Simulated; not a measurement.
Sn₂Pt (cubic Laves (MgCu2 type)), relaxed with PBEsol (plane waves, PAW): a = 8.201 Å, b = 8.201 Å, c = 8.201 Å, α = 90.00°, β = 90.00°, γ = 90.00°.

- ΔH_f (eV/atom): 0.67

The same phase is relaxed and computed with PBE in the same code. What are the cell and these values now?

a = 8.3567 Å, b = 8.3567 Å, c = 8.3567 Å, α = 90.00°, β = 90.00°, γ = 90.00°.

- ΔH_f (eV/atom): 0.62

Constructed cells (a structure type filled with these elements, in neither database checked): Sn2Pt, cubic Laves (MgCu2 type). All cells were relaxed under the symmetry of their starts (and spin orders); stability against distortions was not tested throughout. Rows with no word on spin ran without spin polarisation. Scalar-relativistic: spin–orbit coupling is off unless named, which matters more the heavier the elements.

Potentials: the earlier of the program's two PAW sets. The files were generated under PBE; for other functionals the program regenerates the frozen cores, and for LDA and PBEsol the local potential too.

The program is a plane-wave DFT code.

Formation energies count from the lowest solids of the elements computed at the same level, not from gases.
